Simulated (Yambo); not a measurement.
Yambo run on a free-standing PdS₂ monolayer (symmetry P2_1/c, slab cell 14.2 Å high). The wavefunctions come from this Quantum ESPRESSO step (PBEsol, PseudoDojo standard norm-conserving files, scalar-relativistic):

```
&CONTROL
  calculation = 'nscf'
  pseudo_dir = './pseudo'
  outdir = './out'
/
&SYSTEM
  ibrav = 0
  nat = 6
  ntyp = 2
  ecutwfc = 82.0
  ecutrho = 328.0
  occupations = 'fixed'
  force_symmorphic = .true.
  nbnd = 169
  assume_isolated = '2D'
/
&ELECTRONS
  conv_thr = 6.000000000000001e-09
  diago_full_acc = .true.
  diago_thr_init = 1e-08
/
ATOMIC_SPECIES
S 32.0600 S.upf
Pd 106.4200 Pd.upf
CELL_PARAMETERS angstrom
  5.501290607000   0.000000000000   0.000000000000
  0.000000000000   5.400148633000   0.000000000000
  0.000000000000   0.000000000000  14.200000000000
ATOMIC_POSITIONS crystal
S   0.887803297400   0.394785493100   0.044679405600
S   0.387803297400   0.105214506900   0.044679405600
S   0.112196702600   0.605214506900  -0.044679405600
S   0.612196702600   0.894785493100  -0.044679405600
Pd   0.000000000000   0.000000000000   0.000000000000
Pd   0.500000000000   0.500000000000   0.000000000000
K_POINTS automatic
4 4 1 0 0 0
```

Yambo input:

```
rim_cut
gw0
dyson
el_el_corr
HF_and_locXC
ppa
em1d
rim_w
RandQpts= 1000000
RandGvec= 2 Ry
CUTGeo= "slab z"
EXXRLvcs= 82 Ry
VXCRLvcs= 328 Ry
Chimod= "HARTREE"
% BndsRnXp
 9 | 168 |
%
NGsBlkXp= 5 Ry
% LongDrXp
 1.0 | 1.0 | 0.0 |
%
RandGvecW= 347 mRy
PPAPntXp= 27.2114 eV
% GbndRnge
 1 | 168 |
%
GTermKind= "BG"
DysSolver= "n"
ExtendOut
% QPkrange
 1 | 1 | 30 | 31 |
 2 | 2 | 30 | 31 |
 3 | 3 | 30 | 31 |
 7 | 7 | 30 | 31 |
 9 | 9 | 30 | 31 |
%
```

k points by index: 1 = Γ, 2 = (0, 0.25), 3 = (0, -0.5), 7 = (-0.5, 0), 9 = (-0.5, -0.5).

Table of the .qp output:

```
#    K-point    Band    Eo [eV]    E [eV]    E-Eo [eV]    Vxc [eV]    Vnlxc [eV]    Sc|Eo [eV]    Sc|E [eV]    dSc/dw|Eo [eV]    Re(Z)    Im(Z)
#
    1    30    0.000000    -0.461624    -0.461624    -17.16714    -20.77993    2.988550    3.151166    -9.578812    0.739623    -0.003159
    1    31    2.127901    2.987431    0.859530    -18.56987    -15.37227    -2.031328    -2.338072    -9.708119    0.737034    -0.003025
    2    30    -0.014155    -0.487840    -0.473685    -16.28282    -19.59249    2.671018    2.835992    -9.470806    0.741801    -0.003141
    2    31    1.806223    2.653185    0.846962    -17.34534    -14.13441    -2.070492    -2.363974    -9.426233    0.742705    -0.003020
    3    30    -0.184105    -0.629617    -0.445512    -16.54475    -19.72412    2.579356    2.733859    -9.430480    0.742618    -0.003154
    3    31    1.687051    2.560324    0.873274    -16.18948    -12.68564    -2.334874    -2.630568    -9.210796    0.747096    -0.003264
    7    30    -0.305972    -0.766940    -0.460969    -15.88747    -18.90460    2.397106    2.556161    -9.383023    0.743580    -0.003183
    7    31    1.838445    2.712026    0.873581    -17.09718    -13.67283    -2.252509    -2.550767    -9.287464    0.745527    -0.003233
    9    30    -0.928943    -1.509274    -0.580332    -12.90653    -15.67523    1.989949    2.188361    -9.297664    0.745315    -0.003673
    9    31    1.282519    2.212894    0.930375    -19.44775    -16.51987    -1.674994    -1.997497    -9.430050    0.742626    -0.003153
```
(The two width columns are left out.) Convergence of these settings isn't established.

Spin-orbit coupling is not included.

Geometry relaxed with PBEsol.

This is a model layer cut from the bulk structure; whether it is stable on its own was not checked.
